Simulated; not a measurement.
**PaNi**

Method: PBEsol, scalar-relativistic; collinear spin; PAW, 420 eV, 10×10×10 k-mesh, Gaussian smearing of 0.05 eV. The datasets are the program's generated set soft_2.

```xyz
2
Lattice="1.7670 1.0202 3.5667 -1.7670 1.0202 3.5667 0.0000 -2.0403 3.5667" Properties=species:S:1:pos:R:3 pbc="T T T"
Ni    0.0000    0.0000    0.0000
Pa    0.0000    0.0000    5.3500
```

The chain of runs began from a structure of the Materials Project database, expanded in volume; all values here are this work's own. Such entries can be computed or ordered models and not known phases.

Magnetic state: ferromagnetic, site spin moments Pa 0.14 μB.

The cell is relaxed to zero pressure at this level.

Path: Γ–T–H2 | H0–L–Γ–S0 | S2–F–Γ, with Γ = (0.000, 0.000, 0.000), T = (0.500, 0.500, 0.500), H2 = (0.779, 0.221, 0.500), H0 = (0.500, -0.221, 0.221), L = (0.500, 0.000, 0.000), S0 = (0.361, -0.361, 0.000), S2 = (0.639, 0.000, 0.361), F = (0.500, 0.000, 0.500) in reciprocal vectors of the calculation's cell.

Q: Is it a metal or an insulator, and if it has a gap, where are the band edges on this path?

A: A metal: bands cross the Fermi level.

Bands as a text map, energy in eV from the Fermi level (dashes), each leg drawn with the same width, + spin up, o spin down, # both:
```
  5.57 |#o    #oo##   ##o         #   ###           o##+#  ####
  5.14 | +##   +## #    +o           o# ###        #+#  #o     
  4.71 |    #######      +         # #         oo## #    +   # 
  4.29 |                  #         #    #    #++  #     ##    
  3.86 |                   #        #        #             o   
  3.43 |                    #    ####    o###     #       #+#  
  3.00 |           #         #oo#  # #   +#      #    ##   o#o 
  2.57 |###       # ##oo     o##o #  #####     ##   ##  #  ####
  2.14 |   ##    #    ++##  #+  +####     ##o #   ##      o    
  1.71 |#########################o######## +##o###       ######
  1.29 |#########################+++###########################
  0.86 |+       o#+###################+++####################++
  0.43 |###########  +#####################  ##################
  0.00 |#oo##+++######++--#--------+#########+-################
 -0.43 |###                o      o########  o#             o##
 -0.86 |   #        #####  +  ####+#      +##+            ##+  
 -1.29 |    ####o  #     #  ##   ##         ##                 
 -1.71 |        +#        ##+####            o                 
 -2.14 |          ########++#               o+#ooooo####o      
 -2.57 |         #o###############         #################   
 -3.00 |   o########o   o#####   ####    o## ###########ooo##  
 -3.43 |#####o####################o########o###################
 -3.86 |#+ o#+o##++#######   +####+## ###o### #oo+#          ##
 -4.29 |###+ o+                   #  ####+ o   ++####     #####
 -4.71 |     +                             +       ########    
 -5.14 |    #                      #      o                #   
 -5.57 |   #                        #     +                    
 -6.00 |  #                              #                  #  
        Γ      T      HH       L       Γ       SS      F      Γ
```

For elements this heavy, spin–orbit coupling would shift levels and gaps; it isn't included here. The run wasn't fully tested for a lower electronic state. Site moments are of spin, integrated over atomic spheres.

Cost: the run behind this (2 atoms in its input, 2 SCF iterations) took 25 s of wall time on 4 threads (processor not recorded). The program was a development build.
